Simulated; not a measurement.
A relaxed structure of GaN. Space group Fm-3m (No. 225), rock salt type. All values below come from PBE (plane waves to 420 eV, PAW, scalar-relativistic).

Space group Fm-3m (No. 225); a = b = c = 4.268 Å, α = β = γ = 90.00°

| atom | site | symmetry | x | y | z |
|---|---|---|---|---|---|
| Ga | 4b | m-3m | 0.5000 | 0.5000 | 0.5000 |
| N | 4a | m-3m | 0.0000 | 0.0000 | 0.0000 |
(The calculation used a cell of 4 atoms; values per cell refer to that cell.)

Problem. Give the band gap at the level PBE.

Solution. 0.41 eV (no spin-orbit coupling).

No spin polarisation in the result.

The run could not lose the symmetry of its start; a randomly shaken copy of 8 atoms returns to this structure.

The relaxed structure has the type that GaN is known to take under pressure; here it was relaxed at zero pressure, from a generated start.
